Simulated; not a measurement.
GaN:
Space group Fm-3m (No. 225); a = 4.2195 Å, b = 4.2195 Å, c = 4.2195 Å, α = 90.00°, β = 90.00°, γ = 90.00°

| atom | site | symmetry | x | y | z |
|---|---|---|---|---|---|
| Ga | 4a | m-3m | 0.0000 | 0.0000 | 0.0000 |
| N | 4b | m-3m | 0.5000 | 0.5000 | 0.5000 |
(The calculation used a cell of 2 atoms; values per cell refer to that cell.)

Relaxed with PBEsol. PBEsol (plane waves, PAW) gives a gap of 0.54 eV.

**Question.** What gap does HSE06 give on the same cell (PAW)?

**Answer.** 1.88 eV, 1.34 eV more. The hybrid was solved on a coarser mesh and at special points; its gap is the smallest among all of these.

```tsv
k	v1 PBEsol	c1 PBEsol	v1 HSE06	c1 HSE06
Γ	-0.54	2.27	…	…
X	-3.11	0.54	-3.30	1.88
L	-0.18	4.60	…	…
W	-4.70	5.11	…	…
K	-2.17	3.13	…	…
```

**Question.** Top valence (v1) and lowest conduction level (c1) in eV from each method's valence maximum (which need not be a listed point): supply the withheld HSE06 values.

**Answer.** 
- Γ, v1 HSE06: -0.53
- Γ, c1 HSE06: 3.59
- K, v1 HSE06: -2.31
- K, c1 HSE06: 4.54
- L, v1 HSE06: -0.22
- L, c1 HSE06: 5.95
- W, v1 HSE06: -4.81
- W, c1 HSE06: 6.65

Cost on shared cores: the PBEsol run (SCF on a 11×11×11 mesh, then bands and DOS) roughly 11 core-seconds, the HSE06 run (SCF on 8×8×8, then a few points) very roughly 100 core-seconds; the tasks are unlike.

This is a known high-pressure phase of the composition, computed here at zero pressure and temperature. Symmetry was held in the PBEsol relaxation; phonons on a q-mesh show no instability. Spin–orbit coupling is left out wherever it is not named.

Potentials: the later of the program's two PAW sets.
